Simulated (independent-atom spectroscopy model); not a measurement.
Calculated for a thin film: kinematic factor at the mean atomic weight, Rutherford cross section in the laboratory frame with L'Ecuyer screening, area = atoms × cross section. Energy loss, isotope splitting and nuclear resonances are left out, resolution is ideal, and atoms about as light as the ion give no peak. Conditions: 0.2 MeV ¹H ions, scattering angle 165°.

**Question.** Which composition gives this spectrum?

| energy (keV) | relative intensity |
| --- | --- |
| 173.7 | 14.7 |
| 192.4 | 49.2 |
| 195.1 | 100.0 |

In this model the signal per atom, relative to the largest, is 0.0490 for the peak at 173.7, 0.492 for the peak at 192.4, 1.00 for the peak at 195.1.

A. TbSi₂Rh₃
B. TbSi₂Rh₂
C. Tb₂Si₅Rh₃
D. TbSi₃Rh

**Answer.** D. Assignments: 173.7 Si, 192.4 Rh, 195.1 Tb. Intensity over signal per atom gives Si 14.7/0.0490 ≈ 300, Rh 49.2/0.492 ≈ 100, Tb 100.0/1.00 ≈ 100, in the ratio 3 : 1 : 1.
